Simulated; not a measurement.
# HfO2: computed property card

HfO2:
```yaml
crystal:
  lattice:
    - [5.29431, 0.00000, 0.00000]
    - [0.00000, 5.06971, 0.00000]
    - [0.00000, 0.00000, 5.10177]
  atoms:
    - { symbol: Hf, position: [0.03259, 0.26629, 0.24001] }
    - { symbol: Hf, position: [0.96741, 0.73371, 0.74001] }
    - { symbol: Hf, position: [0.46741, 0.26629, 0.74001] }
    - { symbol: Hf, position: [0.53259, 0.73371, 0.24001] }
    - { symbol: O, position: [0.36543, 0.06761, 0.38316] }
    - { symbol: O, position: [0.63457, 0.93239, 0.88316] }
    - { symbol: O, position: [0.13457, 0.06761, 0.88316] }
    - { symbol: O, position: [0.86543, 0.93239, 0.38316] }
    - { symbol: O, position: [0.72923, 0.46278, 0.48983] }
    - { symbol: O, position: [0.27077, 0.53722, 0.98983] }
    - { symbol: O, position: [0.77077, 0.46278, 0.98983] }
    - { symbol: O, position: [0.22923, 0.53722, 0.48983] }
```

Space group Pca2_1 (No. 29); conventional cell a = 5.2943 Å, b = 5.0697 Å, c = 5.1018 Å, α = 90.00°, β = 90.00°, γ = 90.00°.

Method: PBE in a plane-wave PAW code. The cell and atoms are relaxed at this level. Other levels are named where they apply.

### Cell and energy

- Volume per atom = 11.41 Å³
- Density = 10.21 g/cm³
- Formation energy from the elements (no fitted shifts) = -3.41 eV/atom

### Electronic structure

- Band gap = 4.37 eV (indirect)
- Valence-band maximum = at Γ
- Conduction-band minimum = off the standard path, at k = (0.271, -0.500, 0.359) in fractions of the reciprocal vectors
- Smallest direct gap on the standard path = 4.59 eV
- Electron effective mass = 1.3, 1.9, 6.3 mₑ (principal values)
- Hole effective mass = 1.0, 2.0, 15 mₑ (principal values)
- Gap with spin–orbit coupling = 4.31 eV

The cell was relaxed with PBE under the symmetry of its start. No spin polarisation was allowed. The references are the lowest solids computed at this level, not always the standard phases (solids in place of the gases). Scalar-relativistic: spin–orbit coupling is off unless named, which matters more the heavier the elements.

Potentials: the earlier of the program's two PAW sets.
